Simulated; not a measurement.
The relaxed structure here is a generated cell of Pd: the first start was made by placing the elements on the sites of a structure type, and the end was not matched to a known phase here, so it may be hypothetical. Known forms of Pd include space group No. 225.

One stationary structure of Pd. Space group P6/mmm (No. 191). Level of theory: PBE (plane waves to 420 eV, PAW, scalar-relativistic).

```xyz
3
Lattice="5.2465 0.0000 0.0000 -2.6232 4.5436 0.0000 0.0000 0.0000 2.5934" Properties=species:S:1:pos:R:3 pbc="T T T"
Pd     2.6232     0.0000     1.2967
Pd     1.3116     2.2718     1.2967
Pd    -1.3116     2.2718     1.2967
```

Volume per atom: 20.61 Å³
Density: 8.58 g/cm³
Band gap: no gap (metallic)
Density of states at the Fermi level: about 1.4 states/eV/atom (0.05 eV Fermi–Dirac broadening, 10×10×18 k-mesh)
Shortest distances: Pd–Pd 2.59 Å
k-mesh: 10×10×18

Band energies at high-symmetry points (eV from the Fermi level; labels of this space group; no spin-orbit coupling), from −5 eV up to 3.8 eV:

```csv
point,energies
Γ,-4.67 -3.88 -3.88 -3.64 -3.64 -3.40 -1.74 -0.91 -0.91 -0.70 -0.70 0.08 0.16 0.16 0.90 1.46 3.40 3.40
M,-4.72 -4.27 -4.05 -3.68 -3.31 -2.68 -2.35 -1.96 -1.87 -1.79 -1.33 -0.74 -0.71 -0.59 -0.43 -0.41 0.13 2.68
K,-4.24 -4.24 -3.69 -3.68 -3.68 -3.32 -2.38 -2.38 -1.50 -1.05 -1.05 -0.87 -0.87 -0.69 -0.24 -0.24 -0.11 0.64
A,-4.57 -3.62 -3.62 -3.31 -3.31 -2.21 -1.58 -1.36 -1.36 -0.45 -0.45 1.01 1.03 1.27 1.27
L,-4.38 -3.67 -3.37 -3.34 -2.83 -2.64 -2.54 -1.86 -1.81 -1.41 -1.24 -1.11 -0.85 -0.48 1.23 3.49
H,-3.93 -3.93 -3.46 -2.79 -2.77 -2.77 -2.45 -2.45 -1.84 -1.69 -1.69 -0.64 -0.41 -0.41 0.54
```

No spin polarisation in the result.

The run could not lose the symmetry of its start, so the end can be a saddle point.
